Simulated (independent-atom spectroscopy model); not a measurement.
# X-ray reflectivity of Cu / MgO

Calculated: specular X-ray reflectivity by Parratt recursion with Névot-Croce roughness and Henke factors; no beam divergence or background; θ is the grazing angle of incidence, not 2θ. Photon energy 8047.8 eV; layers from the top.

```
layer  density (g/cm³)  thickness (nm)  roughness of its top (nm)
   Cu             8.93            5.33                       0.99
  MgO             3.58       substrate                       0.51
```

| θ (°) | log₁₀ R |
| --- | --- |
| 0.1 | -0.01 |
| 0.15 | -0.01 |
| 0.2 | -0.01 |
| 0.25 | -0.02 |
| 0.3 | -0.20 |
| 0.35 | -0.38 |
| 0.4 | -0.57 |
| 0.45 | -0.76 |
| 0.5 | -0.97 |
| 0.55 | -1.20 |
| 0.6 | -1.45 |
| 0.65 | -1.72 |
| 0.7 | -2.04 |
| 0.75 | -2.40 |
| 0.8 | -2.84 |
| 0.85 | -3.45 |
| 0.9 | -4.63 |
| 0.95 | -4.55 |
| 1 | -3.86 |
| 1.05 | -3.61 |
| 1.1 | -3.51 |
| 1.15 | -3.49 |
| 1.2 | -3.53 |
| 1.25 | -3.61 |
| 1.3 | -3.72 |
| 1.35 | -3.86 |
| 1.4 | -4.03 |
| 1.45 | -4.22 |
| 1.5 | -4.44 |
| 1.55 | -4.66 |
| 1.6 | -4.86 |
| 1.65 | -5.02 |
| 1.7 | -5.12 |
| 1.75 | -5.16 |
| 1.8 | -5.18 |
| 1.85 | -5.21 |
| 1.9 | -5.24 |
| 1.95 | -5.29 |
| 2 | -5.36 |
| 2.05 | -5.45 |
| 2.1 | -5.54 |
| 2.15 | -5.64 |
| 2.2 | -5.75 |
| 2.25 | -5.86 |
| 2.3 | -5.96 |
| 2.35 | -6.07 |
| 2.4 | -6.17 |
| 2.45 | -6.26 |
| 2.5 | -6.35 |
| 2.55 | -6.44 |
| 2.6 | -6.53 |
| 2.65 | -6.62 |
| 2.7 | -6.71 |
| 2.75 | -6.80 |
| 2.8 | -6.89 |
| 2.85 | -6.99 |
| 2.9 | -7.09 |
| 2.95 | -7.18 |
| 3 | -7.28 |
| 3.05 | -7.38 |

The reflectivity stays below one half from 0.35° on. Away from its ends the grid shows 1 minimum deeper than 0.02 in log₁₀ R, and log₁₀ R is -7.4 at 3.05°.
